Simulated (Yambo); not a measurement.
```xyz
8
Lattice="3.3240 -5.7257 -0.0006 3.3240 5.7257 -0.0006 -2.3220 0.0000 7.1351" Properties=species:S:1:pos:R:3 pbc="T T T"
Si     2.2239     0.0000     2.4001
Si     2.1020     0.0000     4.7338
Br     4.3602     0.0000     1.8107
Br    -0.0343     0.0000     5.3232
Br     1.2092    -1.8213     1.6464
Br     3.1167     1.8213     5.4875
Br     3.1167    -1.8213     5.4875
Br     1.2092     1.8213     1.6464
```

Cell and atoms were relaxed with PBE+D3(BJ) from Materials Project entry mp-1078181, within its symmetry.

Task: Where are the main features of Im ε from RPA with local fields on PBEsol bands (Yambo; 4×4×2 mesh, 195 bands, 3 Ry local-field block, 0.2 eV broadening; field along z)?

Result: Peaks at 5.2 eV (1.9), 6.6 eV (1.7), 8.2 eV (3.6), 9.8 eV (3.1), 12.1 eV (1.7), heights in brackets. Structure narrower than a few tenths of an eV can come from the finite k mesh. Convergence of the RPA response with its 4×4×2 mesh was not tested. No excitonic effects at this level. 

Spin-orbit coupling is not included.
